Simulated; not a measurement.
Input file of a DFT run on PbAt2 with the program:

```yaml
crystal:
  lattice:
    - [2.2756776398, 1.3138630979, 7.597400649]
    - [-2.2756776398, 1.3138630979, 7.597400649]
    - [0.0, -2.6277261959, 7.597400649]
  atoms:
    - { symbol: Pb, position: [0.0, 0.0, 0.0] }
    - { symbol: At, position: [0.2495023983, 0.2495023983, 0.2495023983] }
    - { symbol: At, position: [0.7504976017, 0.7504976017, 0.7504976017] }
basis:
  ecutwfc: 600
  ecutrho_ratio: 5
kpoints:
  mp_grid: { grid: [4, 4, 4] }
hamiltonian:
  xc: pbesol
scf:
  occupations: { method: gaussian, width: 0.05 }
output:
  forces: true
  stress: true
  eigenvalues: true
relax:
  f_tol: 0.04
  max_steps: 40
  cell: { stress_tol: 0.4, fix: [volume] }
```

This is a trial structure made by placing the elements on a prototype's sites, so it needn't be the stable form.

Question: Before reading the output: what should come out?

Answer: Energy lowered by 8.9 meV/atom, pressure -0.3 GPa, gap on the mesh 1.55 eV (PBEsol, scalar-relativistic).

The output:

```
Warning: basis.ecutwfc = 600 eV is below the records' recommended 620 eV, and the density's cutoff is lower with it unless basis.ecutrho_ratio is high enough to keep the records' density cutoff: compare with a run at a higher cutoff
Pseudopotentials: kind: paw
Pseudopotential: Pb, paw, valence charge 14, recommended cutoff 420 eV (normal), Pb.paw
Pseudopotential: At, paw, valence charge 25, recommended cutoff 620 eV (normal), At.paw
Crystal: 3 atoms, lattice volume = 136.294 Å³
Basis set: ecut = 600 eV, 4543 PW (Γ), FFT grids on a1−a3, a2−a3, a3, exchange–correlation on 90×90×144 points (8 copies of the dense FFT grid, shifted against one another)
Bands: 39, of which v1, the nominal top of the filled ones, is band 32 counted from 1 (31 counted from 0)
Symmetry: 12 space group operations
Space group: R-3m (ITA 166), of the structure as read, at distance tolerance 5.1e-5 Å
k-points: 13 of 64
Initial density: superposition of atomic densities (chi_scale 0.1, normalization cell, long waves kept (reshape's long-wave potential 0.03 eV rms))
Initial wavefunctions: pseudopotential atomic-orbital guess
Functional: x = pbesol(κ = 0.804, μ = 0.12346), c = pbesol(β = 0.046)
```

SCF trace (energy estimate counted from the last row; the run made several SCF loops, for ionic steps, more bands or searches for a lower state, numbered loop.iteration):
| iteration | ΔE (eV) | density residual (eV) |
| --- | --- | --- |
| 1.1 | -0.223 | 8.82e-1 |
| 1.2 | 0.008 | 7.58e-2 |
| 1.3 | 0.026 | 9.70e-3 |
| 1.4 | 0.027 | 4.05e-4 |
| 1.5 | 0.027 | 1.69e-5 |
| 1.6 | 0.027 | 9.24e-7 |
| 1.7 | 0.027 | 8.41e-8 |
| 2.1 | -1.5e-03 | 2.02e-2 |
| 2.2 | 2.7e-03 | 7.36e-4 |
| 2.3 | 2.9e-03 | 2.01e-4 |
| 2.4 | 2.6e-03 | 5.01e-6 |
| 2.5 | 2.6e-03 | 3.52e-7 |
| 2.6 | 2.6e-03 | 2.35e-8 |
| … | … | … |
| 3.5 | 1.1e-04 | 1.82e-8 |
| 4.1 | 1.6e-04 | 8.92e-8 |
| 4.2 | 0.000 | 2.07e-8 |
| 4.3 | 0.000 | 6.77e-10 |

```
SCF converged after 3 iterations
Free energy (F): -46940.806211 eV
E sigma→0 (E₀):  -46940.806211 eV
Fermi energy:    7.085924 eV
--- Forces (eV/Å), atoms counted from 1 ---
  atom   1  Pb     0.00000000     0.00000000     0.00000000
  atom   2  At     0.00000000     0.00000000     0.01075207
  atom   3  At     0.00000000     0.00000000    -0.01075207
--- Stress (GPa, compression-positive) ---
       -0.157322       0.000000       0.000000
        0.000000      -0.157322       0.000000
        0.000000       0.000000      -0.443203
  P = ⅓ Tr σ = -0.2526 GPa (-2.526 kbar)
--- Relaxed structure (3 steps of the walk, 3 accepted, 1 SCFs on fresh bases) ---
  F+E_penalty+E_count = -46940.80621103 eV   max|allowed force component| = 1.075e-2 eV/Å   (the final SCF, on the basis selected at the relaxed cell)
  cell:  # Å, volume = 136.2941 Å³
    - [2.29146, 1.32297, 7.49312]
    - [-2.29146, 1.32297, 7.49312]
    - [0.00000, -2.64595, 7.49312]
  atoms:
    - { symbol: Pb, position: [0.00000, 0.00000, 0.00000] }
    - { symbol: At, position: [0.24556, 0.24556, 0.24556] }
    - { symbol: At, position: [0.75444, 0.75444, 0.75444] }
```

Absolute energies hang on the potentials; compare differences alone.

Kohn–Sham gaps of semilocal functionals lie under measured ones, often by a third or more. Spin–orbit coupling, which matters for such heavy elements, is left out. The cutoff lies a little under the one recommended for one of the datasets.

Wall-clock times with 3 atoms in the input: PBEsol fixed-volume relaxation, 12 s; PBEsol single point, 33 s. They ran on 4 threads (processor not recorded). This isn't a like-for-like benchmark. The program was a development build.
